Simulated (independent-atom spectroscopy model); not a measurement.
## TiFe₂: photoelectron survey

Material: TiFe₂, density 6.855 g/cm³ (from a cell in the Crystallography Open Database). Simulated survey. Each area is atoms × Dirac-Hartree-Slater cross section × dipole angular factor (unpolarised light) × TPP-2M mean free path, with flat transmission and tabulated elemental binding energies, so there are no chemical shifts. The TPP-2M gap parameter is set to 0, which shortens the paths if the solid is an insulator. Listed are full shells bound by more than 14 eV, with kinetic energy above 150 eV and area above 1 % of the strongest (a doublet is listed only if both partners pass the cuts on binding and kinetic energy, and then whole if its stronger partner passes 1 %); Auger lines and the 2s levels of N, O and F are left out, and shallow levels are bands in real solids.

Input settings:

```yaml
task: "xps"
elements: ["Ti", "Fe"]
counts: [1, 2]
density: 6.855   # g/cm^3
photon_energy: 1253.6   # eV
source_analyser_angle: 90   # deg
valence_electrons: 20
tpp_gap_parameter: 0.0   # eV
```

Conditions: photon energy 1253.6 eV, 90° between source and analyser.

```
binding energy (eV)  assignment  relative intensity
               32.6       Ti 3p                 6.8
               52.7       Fe 3p                27.4
               58.7       Ti 3s                 3.9
               91.3       Fe 3s                11.8
              453.8    Ti 2p3/2                32.6
              460.2    Ti 2p1/2                16.7
              560.9       Ti 2s                17.6
              706.8    Fe 2p3/2               100.0
              719.9    Fe 2p1/2                50.6
              844.6       Fe 2s                33.3
```

Question: How do the shares of the listed intensity compare with the atomic fractions?

Answer: Fe: 74.2 % of the intensity, 66.7 % of the atoms; Ti: 25.8 % of the intensity, 33.3 % of the atoms. Subshell cross sections and mean free paths differ from peak to peak.
